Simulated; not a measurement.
TeO2 in space group P4_12_12 (No. 92; Te on 4a, O on 8b) at seven volumes, r²SCAN in a plane-wave PAW code, shape and atoms relaxed at each. One row is withheld.

| V (Å³/atom) | P (GPa) |
|---|---|
| 13.713 | 5.32 |
| 14.165 | 3.12 |
| 14.617 | ? |
| 15.069 | 0.00 |
| 15.521 | -1.05 |
| 15.973 | -1.83 |
| 16.425 | -2.42 |

Problem. Fit the shown pressures and predict the withheld one.

Solution. P = (3/2)B₀(x^(7/2) − x^(5/2))[1 + (3/4)(B′ − 4)(x − 1)] with x = (V₀/V)^(2/3). Least squares on the six rows gives V₀ = 15.071 Å³/atom, B₀ = 39.6 GPa, B′ = 7.70. At V = 14.617, x = 1.0206 and P = 1.36 GPa. The run itself gave 1.36 GPa.

The workflow started from a Materials Project entry (that database holds measured and hypothetical structures alike); the Crystallography Open Database files this formula in space group No. 92, but the cells were not matched. Whether it is the stable phase at ambient conditions was not checked. The r²SCAN relaxation kept the symmetry of its start; its stability against distortions is not shown here. Spin–orbit coupling is left out wherever it is not named.

Potentials: the later of the program's two PAW sets.
